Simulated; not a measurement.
CrClO:
Space group Pmmn, origin choice 1 (No. 59); a = 3.1832 Å, b = 3.8511 Å, c = 7.7571 Å, α = 90.00°, β = 90.00°, γ = 90.00°

```tsv
atom	site	symmetry	x	y	z
Cr	2a	mm2	0.0000	0.0000	0.1083
Cl	2b	mm2	0.5000	0.0000	0.3260
O	2b	mm2	0.0000	0.5000	0.0534
```
The run is spin-polarised.

Relaxed at zero pressure with r²SCAN+D4 (plane waves, PAW).

Q: The volume is lowered by 6 % and shape and atoms relax at that volume. What pressure results, and how do the axes share the change?

A: 2.7 GPa; a -0.6 %, b -0.5 %, c -5.0 %; the energy rises by 7 meV/atom.

Q: The gap sampled on the k-mesh is 1.57 eV before. And after?

A: 1.56 eV.

Q: Give the new structure.

A: 
Space group Pmmn, origin choice 1 (No. 59); a = 3.164 Å, b = 3.831 Å, c = 7.373 Å, α = 90.00°, β = 90.00°, γ = 90.00°

| atom | site | symmetry | x | y | z |
|---|---|---|---|---|---|
| Cr | 2a | mm2 | 0.0000 | 0.0000 | 0.1134 |
| Cl | 2b | mm2 | 0.5000 | 0.0000 | 0.3409 |
| O | 2b | mm2 | 0.0000 | 0.5000 | 0.0570 |

The phase is kept; no other phase was compared at this pressure.

The first step of the workflow began from a Materials Project structure, measured or hypothetical; the Crystallography Open Database copy checked does not list it. Whether it is the stable phase at ambient conditions was not checked. The cell was relaxed with r²SCAN+D4 under the symmetry of its start; whether a distortion lowers the energy is not shown. The final state is ferromagnetic, chosen from 4 collinear starts compared on coarse meshes (ties went to the first, and starts can fall back to one state), not a proven ground state. Other orbital occupations within this spin state were not tried. No Hubbard U is applied.

Potentials: the later of the program's two PAW sets.
